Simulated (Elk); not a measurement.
**Momentum density of Sn₂PdAu (P-3m1)**

```
Sn Pd Au
1.0
     4.16302    0.00000    0.00000
    -2.08151    3.60528    0.00000
     0.00000    0.00000    5.69830
Sn Pd Au
2 1 1
Direct
  0.33333 0.66667 0.23547
  0.66667 0.33333 0.76453
  0.00000 0.00000 0.00000
  0.00000 0.00000 0.50000
```

The conventional cell has a = 4.163 Å, b = 4.163 Å, c = 5.698 Å, α = 90.00°, β = 90.00°, γ = 120.00°. Sn (atom 1) has 3 Pd at 2.75 Å and 3 Au at 2.84 Å as nearest neighbours. Pd (atom 3) is surrounded by 6 Sn at 2.75 Å and 2 Au at 2.85 Å. Around Au (atom 4) lie 6 Sn at 2.84 Å and 2 Pd at 2.85 Å.

Computed, not measured; unless marked otherwise by PBEsol, all-electron APW+lo in Elk 11.2.3 with local patches, scalar-relativistic. k mesh 6×6×4, Fermi-Dirac smearing of 0.054 eV, RKmax 7.5. Cell and positions are as listed in the database, not relaxed. This phase needn't be the one found at ambient conditions.

The momentum density of the 89 electrons in bands (cores left out) is summed up to 8 bohr⁻¹ and integrated over planes: J(p) = ∬ ρ(p) d²p⊥, in electrons a cell per bohr⁻¹, impulse approximation, no correlation correction.

Q: What are the directional profiles (Cartesian directions)?

A: 

```json
{"p (bohr⁻¹)": "0.00", "J[x]": "23.889", "J[y]": "24.003", "J[z]": "24.505"}
{"p (bohr⁻¹)": "0.25", "J[x]": "23.207", "J[y]": "23.125", "J[z]": "23.238"}
{"p (bohr⁻¹)": "0.50", "J[x]": "20.926", "J[y]": "20.749", "J[z]": "20.617"}
{"p (bohr⁻¹)": "0.75", "J[x]": "17.019", "J[y]": "17.153", "J[z]": "16.878"}
{"p (bohr⁻¹)": "1.00", "J[x]": "14.573", "J[y]": "14.581", "J[z]": "14.689"}
{"p (bohr⁻¹)": "1.25", "J[x]": "12.700", "J[y]": "12.592", "J[z]": "12.860"}
{"p (bohr⁻¹)": "1.50", "J[x]": "10.584", "J[y]": "10.669", "J[z]": "10.680"}
{"p (bohr⁻¹)": "1.75", "J[x]": "8.737", "J[y]": "8.770", "J[z]": "8.586"}
{"p (bohr⁻¹)": "2.00", "J[x]": "7.123", "J[y]": "7.048", "J[z]": "6.881"}
{"p (bohr⁻¹)": "2.25", "J[x]": "5.531", "J[y]": "5.539", "J[z]": "5.598"}
{"p (bohr⁻¹)": "2.50", "J[x]": "4.264", "J[y]": "4.316", "J[z]": "4.369"}
{"p (bohr⁻¹)": "2.75", "J[x]": "3.348", "J[y]": "3.334", "J[z]": "3.347"}
{"p (bohr⁻¹)": "3.00", "J[x]": "2.587", "J[y]": "2.574", "J[z]": "2.553"}
{"p (bohr⁻¹)": "3.25", "J[x]": "2.005", "J[y]": "2.021", "J[z]": "2.002"}
{"p (bohr⁻¹)": "3.50", "J[x]": "1.613", "J[y]": "1.612", "J[z]": "1.613"}
{"p (bohr⁻¹)": "3.75", "J[x]": "1.313", "J[y]": "1.309", "J[z]": "1.312"}
{"p (bohr⁻¹)": "4.00", "J[x]": "1.082", "J[y]": "1.087", "J[z]": "1.090"}
```

Q: How many electrons have |p| along the first direction under 4 bohr⁻¹?

A: Twice the area under J[x] is 74.01 (the cutoff trims the planes, and the coarse grid in p adds an error of a per cent or so) of 89; the rest lies at higher momentum, in the tails that orthogonality to the cores and any tightly bound shells give, or beyond the cutoff.

Caveats: coarse k mesh; no spin-orbit coupling on heavy atoms; this read-out of Elk was held against a second program or published values on a few crystals only; momentum cutoff trims the tails of tight shells; anisotropy of a metal carries mesh noise.

The Elk run behind this (4 atoms in its input, one SCF iteration) took 4.3 min on 2 threads of Arm Neoverse N1. Launch command: `OMP_NUM_THREADS=2 elk`. The host was shared with other jobs, which can slow a run.
